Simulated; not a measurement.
ZnO:
```cif
data_OZn
_chemical_formula_sum 'O1 Zn1'
_space_group_name_H-M_alt 'P 1'
_space_group_IT_number 1
_cell_length_a 3.26549
_cell_length_b 3.26549
_cell_length_c 3.26549
_cell_angle_alpha 60.000
_cell_angle_beta 60.000
_cell_angle_gamma 60.000
loop_
_space_group_symop_operation_xyz
  'x, y, z'
loop_
_atom_site_label
_atom_site_type_symbol
_atom_site_fract_x
_atom_site_fract_y
_atom_site_fract_z
_atom_site_occupancy
O1 O 0.75000 0.75000 0.75000 1
Zn1 Zn 0.00000 0.00000 0.00000 1
```

Relaxed with PBE.

### Question
Decompose the optical modes at the zone centre into irreducible representations, and say which are infrared and Raman allowed.

### Answer
Point group -43m: Γ_opt = T2. Infrared: T2. Raman: T2.

### Question
Assign frequencies (DFPT, PBE (plane waves, PAW); without the LO–TO term).

### Answer
T2 357 cm⁻¹.

Space group F-43m (zinc blende). The cell is a constructed one: a structure type filled with these elements; the Crystallography Open Database files this formula in space group No. 216, but the cells were not matched. It is not the phase usual at ambient conditions (space group No. 186). Symmetry was held in the PBE relaxation; phonons on a q-mesh show no instability.

Potentials: the later of the program's two PAW sets.
